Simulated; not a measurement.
NiSb:
```yaml
crystal:
  lattice:
    - [3.21223, 0.00000, 0.00000]
    - [0.00000, 3.21223, 0.00000]
    - [0.00000, 0.00000, 3.21223]
  atoms:
    - { symbol: Ni, position: [0.00000, 0.00000, 0.00000] }
    - { symbol: Sb, position: [0.50000, 0.50000, 0.50000] }
```

Relaxed with PBEsol. Special points in fractions of this cell's reciprocal vectors: Γ (0.000, 0.000, 0.000); X (0.000, 0.500, 0.000); M (0.500, 0.500, 0.000); R (0.500, 0.500, 0.500).

Task: List the band energies nearest the Fermi level at these points for plane-wave PAW PBEsol with spin–orbit coupling.

Result: In eV from the Fermi level; about four levels below and three above (degenerate sets whole), none deeper than 8.9 eV; points with the same levels are listed once.

```csv
k,below,above
Γ,-1.57 -1.57 -1.57 -1.57 -1.44 -1.44,0.27 0.27 1.06 1.06 1.06 1.06
X,-1.52 -1.52 -1.05 -1.05,4.21 4.21 4.92 4.92
M,-1.15 -1.15 -0.70 -0.70,0.20 0.20 5.01 5.01
R,-1.12 -1.12 -1.12 -1.12,0.92 0.92 1.14 1.14 1.14 1.14
```

Space group Pm-3m (CsCl type). A made-up cell: these elements were put on the sites of a structure type; neither database checked (COD, Materials Project) lists it. COD files the formula under space group No. 194, so this cell is another polymorph or a model. Its standing as an ambient phase is unchecked. The PBEsol relaxation kept the symmetry of its start; of distortions, only those at the zone centre were tested. The workflow began spin-polarised and lost its moments.

Potentials: the earlier of the program's two PAW sets. The files were generated under PBE; for other functionals the program regenerates the frozen cores, and for LDA and PBEsol the local potential too.
